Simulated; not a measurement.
Input file for the program:

Input:
```yaml
crystal:
  lattice:
    - [3.2100001965, 0.0, 0.0]
    - [-1.6050000983, 2.7799417163, 0.0]
    - [0.0, 0.0, 5.21304]
  atoms:
    - { symbol: Mg, position: [0.3333333333, 0.6666666667, 0.75] }
    - { symbol: Mg, position: [0.6666666667, 0.3333333333, 0.25] }
kpoints:
  mp_grid: { grid: [12, 12, 7] }
hamiltonian:
  xc: r2scan
  pseudopotentials: { kind: paw }
scf:
  occupations: { method: gaussian, width: 0.1 }
relax:
  f_tol: 0.02
  max_steps: 150
  cell: {}
output: { eigenvalues: true }
```

Output (shortened):

```
Pseudopotential: Mg, paw, valence charge 10
Functional definition: r2SCAN
Crystal: 2 atoms, lattice volume = 46.519 Å³
Basis set: ecut = 500 eV, 1165 PW (Γ), exchange–correlation on 96×96×160 points (64 copies of the dense FFT grid, shifted against one another)
Bands: 14, of which v1, the nominal top of the filled ones, is band 10 counted from 1 (9 counted from 0)
Symmetry: 24 space group operations
Space group: P63/mmc (ITA 194), of the structure as read, at distance tolerance 3.6e-5 Å
k-points: 76 of 1008
SCF iter   1: F=—  HF=-3852.802931 eV  |F-HF|=—  |Δ(HF+E_count)|=         —  Δρ=7.45e-3  dr2=8.38e-3  dr2_τ=5.80e-4  ethr=1.77e-3  ⟨swp⟩=5.0  Hψ=5741  notcnv=0
preconditioner: auto → none
SCF iter   2: F=—  HF=-3852.810465 eV  |F-HF|=—  |Δ(HF+E_count)|=   7.53e-3  Δρ=3.09e-3  dr2=2.04e-3  dr2_τ=6.22e-5  ethr=4.19e-5  ⟨swp⟩=2.0  Hψ=2734  notcnv=0  defer=2
SCF iter   3: F=—  HF=-3852.811182 eV  |F-HF|=—  |Δ(HF+E_count)|=   7.17e-4  Δρ=6.72e-4  dr2=1.40e-4  dr2_τ=4.29e-6  ethr=1.02e-5  ⟨swp⟩=2.7  Hψ=1775  notcnv=0  defer=2
SCF iter   4: F=—  HF=-3852.811265 eV  |F-HF|=—  |Δ(HF+E_count)|=   8.32e-5  Δρ=3.81e-5  dr2=6.09e-7  dr2_τ=2.54e-8  ethr=6.99e-7  ⟨swp⟩=1.9  Hψ=1213  notcnv=0  defer=2
SCF iter   5: F=—  HF=-3852.811266 eV  |F-HF|=—  |Δ(HF+E_count)|=   7.09e-7  Δρ=6.39e-6  dr2=1.53e-8  dr2_τ=6.67e-10  ethr=3.04e-9  ⟨swp⟩=2.2  Hψ=1686  notcnv=0  defer=2
SCF iter   6: F=-3852.811266 eV  HF=-3852.811266 eV  |F-HF|=4.55e-12  |Δ(HF+E_count)|=   1.30e-8  Δρ=4.47e-7  dr2=1.21e-10  dr2_τ=5.77e-12  ethr=7.63e-11  ⟨swp⟩=2.1  Hψ=3806  notcnv=0
SCF 1 converged in 6 iterations: F = -3852.811266 eV  dr2 = 1.21e-10
relax step   1: F+E_penalty+E_count = -3852.81126588 eV  Δ(F+E_penalty+E_count) = +0.000e0 eV  max|allowed force component| = 4.857e-17 eV/Å  Δτ_max = 0.0000 Å  P = -1.170 GPa  Ω = 46.519 Å³  (6 SCF iters, dr2 threshold 1.00e-7 eV, accepted)
Crystal: 2 atoms, lattice volume = 45.295 Å³
Basis set: ecut = 500 eV, 1117 PW (Γ), exchange–correlation on 96×96×160 points (64 copies of the dense FFT grid, shifted against one another)
iter 1 solved again at ethr=1.37e-7 eV; its pass at ethr=3.10e-3 eV (dr2=2.74e-5 eV) is discarded
SCF iter   1: F=—  HF=-3852.813984 eV  |F-HF|=—  |Δ(HF+E_count)|=         —  Δρ=2.21e-4  dr2=2.78e-5  dr2_τ=9.47e-4  ethr=1.37e-7  ⟨swp⟩=2.4  Hψ=8256  notcnv=0
preconditioner: auto → none
SCF iter   2: F=—  HF=-3852.817794 eV  |F-HF|=—  |Δ(HF+E_count)|=   3.81e-3  Δρ=1.39e-4  dr2=8.52e-6  dr2_τ=1.61e-7  ethr=1.37e-7  ⟨swp⟩=3.0  Hψ=1980  notcnv=0
SCF iter   3: F=—  HF=-3852.817802 eV  |F-HF|=—  |Δ(HF+E_count)|=   8.66e-6  Δρ=4.00e-5  dr2=6.01e-7  dr2_τ=3.64e-8  ethr=4.26e-8  ⟨swp⟩=3.0  Hψ=1828  notcnv=0
SCF iter   4: F=-3852.817803 eV  HF=-3852.817803 eV  |F-HF|=1.16e-8  |Δ(HF+E_count)|=   4.25e-7  Δρ=3.97e-6  dr2=8.57e-9  dr2_τ=6.95e-10  ethr=1.00e-9  ⟨swp⟩=5.5  Hψ=4864  notcnv=0
SCF 2 converged in 4 iterations: F = -3852.817803 eV  dr2 = 8.57e-9
relax step   2: F+E_penalty+E_count = -3852.81780268 eV  Δ(F+E_penalty+E_count) = -6.537e-3 eV  max|allowed force component| = 1.850e-17 eV/Å  Δτ_max = 0.0000 Å  P = -0.176 GPa  Ω = 45.295 Å³  energy of the carried Pulay correction = +2.090e-4 eV  (4 SCF …
Crystal: 2 atoms, lattice volume = 45.083 Å³
iter 1 solved again at ethr=9.37e-9 eV; its pass at ethr=3.10e-3 eV (dr2=1.87e-6 eV) is discarded
SCF iter   1: F=—  HF=-3852.817889 eV  |F-HF|=—  |Δ(HF+E_count)|=         —  Δρ=5.90e-5  dr2=2.11e-6  dr2_τ=3.35e-5  ethr=9.37e-9  ⟨swp⟩=3.5  Hψ=7895  notcnv=0
preconditioner: auto → none
SCF iter   2: F=—  HF=-3852.818012 eV  |F-HF|=—  |Δ(HF+E_count)|=   1.23e-4  Δρ=2.68e-5  dr2=3.31e-7  dr2_τ=5.53e-9  ethr=9.37e-9  ⟨swp⟩=2.8  Hψ=1901  notcnv=0
SCF iter   3: F=-3852.818012 eV  HF=-3852.818012 eV  |F-HF|=1.95e-8  |Δ(HF+E_count)|=   3.27e-7  Δρ=7.55e-6  dr2=2.05e-8  dr2_τ=1.39e-9  ethr=1.00e-9  ⟨swp⟩=5.5  Hψ=4816  notcnv=0
SCF 3 converged in 3 iterations: F = -3852.818012 eV  dr2 = 2.05e-8
relax step   3: F+E_penalty+E_count = -3852.81801207 eV  Δ(F+E_penalty+E_count) = -2.094e-4 eV  max|allowed force component| = 2.313e-17 eV/Å  Δτ_max = 0.0000 Å  P = +0.012 GPa  Ω = 45.083 Å³  energy of the carried Pulay correction = +2.462e-4 eV  (3 SCF …
Crystal: 2 atoms, lattice volume = 45.083 Å³
iter 1 solved again at ethr=1.51e-8 eV; its pass at ethr=3.10e-3 eV (dr2=3.02e-6 eV) is discarded
SCF iter   1: F=—  HF=-3852.817750 eV  |F-HF|=—  |Δ(HF+E_count)|=         —  Δρ=2.44e-5  dr2=4.56e-8  dr2_τ=2.88e-7  ethr=1.51e-8  ⟨swp⟩=3.2  Hψ=8571  notcnv=0
preconditioner: auto → none
SCF iter   2: F=—  HF=-3852.817751 eV  |F-HF|=—  |Δ(HF+E_count)|=   1.30e-6  Δρ=1.17e-5  dr2=1.00e-8  dr2_τ=2.14e-9  ethr=2.28e-10  ⟨swp⟩=2.0  Hψ=1828  notcnv=0
SCF iter   3: F=—  HF=-3852.817751 eV  |F-HF|=—  |Δ(HF+E_count)|=   3.83e-8  Δρ=1.49e-6  dr2=2.04e-10  dr2_τ=4.23e-11  ethr=5.02e-11  ⟨swp⟩=2.0  Hψ=1725  notcnv=0
SCF iter   4: F=-3852.817751 eV  HF=-3852.817751 eV  |F-HF|=0.00e0  |Δ(HF+E_count)|=  8.60e-10  Δρ=7.39e-8  dr2=5.70e-13  dr2_τ=7.72e-13  ethr=1.00e-12  ⟨swp⟩=6.5  Hψ=5028  notcnv=0
SCF 4 converged in 4 iterations: F = -3852.817751 eV  dr2 = 5.70e-13
relax step   4: F+E_penalty+E_count = -3852.81775087 eV  Δ(F+E_penalty+E_count) = +2.612e-4 eV  max|allowed force component| = 1.850e-17 eV/Å  Δτ_max = 0.0000 Å  P = +0.014 GPa  Ω = 45.083 Å³  stress off target by 2.95e-2 GPa  SCF on the basis re-selected at …
basis re-selected at this cell: Δ(F+E_penalty+E_count) = +2.612e-4 eV, ΔP = +0.002 GPa vs the last step
the relaxation is at rest under the 24 symmetry operations that the run kept from its start: a minimum is not shown …
SCF converged after 4 iterations
Stability not checked: this state was not tested for a lower state beside it, because too few of the mixer's solves of this state at the end of the SCF gave a …
Free energy (F): -3852.817751 eV
Harris-Foulkes:  -3852.817751 eV  (|F-HF|=0.00e0)
Internal energy: -3852.814421 eV  (E = F + TS)
E sigma→0 (E₀):  -3852.816086 eV
Entropy (-TS):   -0.003330 eV (-1.665 meV/atom)
Fermi energy:    5.742671 eV
--- Per-component energies (eV) ---
  E_band       = -740.186680
  E_kinetic    = 148.795348
  E_local      = -3229.171840  (includes V_loc(G=0)·N_el)
  E_nonlocal   = 191.719536
  E_hartree    = 1153.400937
  E_xc         = -52.870542
  E_vxc        = -76.743588  (∫ρ·V_xc dr)
  E_paw        = -592.470599  (= ΣΔE_a)
  E_vpaw       = -86.585570  (= ΣTr[D̂ρ^β])
  E_aug_tail   = -0.000003  (compensation charges beyond the density's cutoff)
  E_vtau       = 4.997572  (kinetic-family band-sum trace: ∫τ·v_τ [+ j·A + Jᵃ·Aᵃ] dr)
  E_ewald      = -1472.164842
  E_core_change = -0.052416  (= ΣΔE_core)
  E_smearing   = -0.003330  (= −TS)
  E_closure    =  0.000000  (closes the sum)
  Σ components = -3852.817751   (vs F -3852.817751, Δ=0.00e0)
  [band-id]    e_kinetic+e_local+e_nonlocal+2·e_hartree+e_vxc+e_vpaw+e_augmentation_tail+e_vtau = -740.186670   (vs E_band -740.186680, Δ=1.01e-5)
--- Forces (eV/Å), atoms counted from 1 ---
  atom   1  Mg     0.00000000     0.00000000     0.00000000
  atom   2  Mg     0.00000000     0.00000000     0.00000000
  max |Σ_I F_I| component: 9.25e-18 eV/Å
--- Stress (GPa, compression-positive) ---
        0.029525       0.000000       0.000000
        0.000000       0.029525       0.000000
        0.000000       0.000000      -0.016189
  P = ⅓ Tr σ = 0.0143 GPa (0.143 kbar)
--- Band table (eV; the first three rows and the last of 76) ---
  k-point 0: bands = ["-73.1548", "-73.1513", "-38.2720", "-38.2394", "-38.2394", "-38.2335", "-38.2335", "-38.2335", "-1.6535", "3.9588", "4.7510", "17.4572", "17.4572", "17.6463"]
  k-point 1: bands = ["-73.1547", "-73.1515", "-38.2702", "-38.2391", "-38.2391", "-38.2354", "-38.2338", "-38.2338", "-1.5277", "2.7492", "6.1761", "17.5182", "17.5516", "17.5516"]
  k-point 2: bands = ["-73.1542", "-73.1520", "-38.2648", "-38.2408", "-38.2383", "-38.2383", "-38.2346", "-38.2346", "-1.1512", "1.4359", "8.1359", "15.1554", "17.8160", "17.8160"]
  k-point 75: bands = ["-73.1508", "-73.1508", "-38.2631", "-38.2631", "-38.2559", "-38.2534", "-38.2407", "-38.2407", "5.8831", "5.8831", "6.0169", "6.8378", "7.8114", "7.8114"]
--- Relaxed structure (3 steps of the walk, 3 accepted, 1 SCFs on fresh bases) ---
  F+E_penalty+E_count = -3852.81775087 eV   max|allowed force component| = 1.850e-17 eV/Å   (the final SCF, on the basis selected at the relaxed cell)
  cell:  # Å, volume = 45.0829 Å³
    - [3.1903222516403016, 2.869056004265831e-11, 0.0]
    - [-1.5951611258449974, 2.762900116164926, 0.0]
    - [0.0, 0.0, 5.114601849302853]
  atoms:
    - { symbol: Mg, position: [0.33333333333333337, 0.6666666666666667, 0.75] }
    - { symbol: Mg, position: [0.6666666666666667, 0.33333333333333337, 0.25] }
```

Cost: very roughly 20 core-seconds on shared cores.

Space group P6_3/mmc (hcp (Mg type)). The r²SCAN relaxation kept the symmetry of its start.

Potentials: the later of the program's two PAW sets.

The program is a plane-wave DFT code.
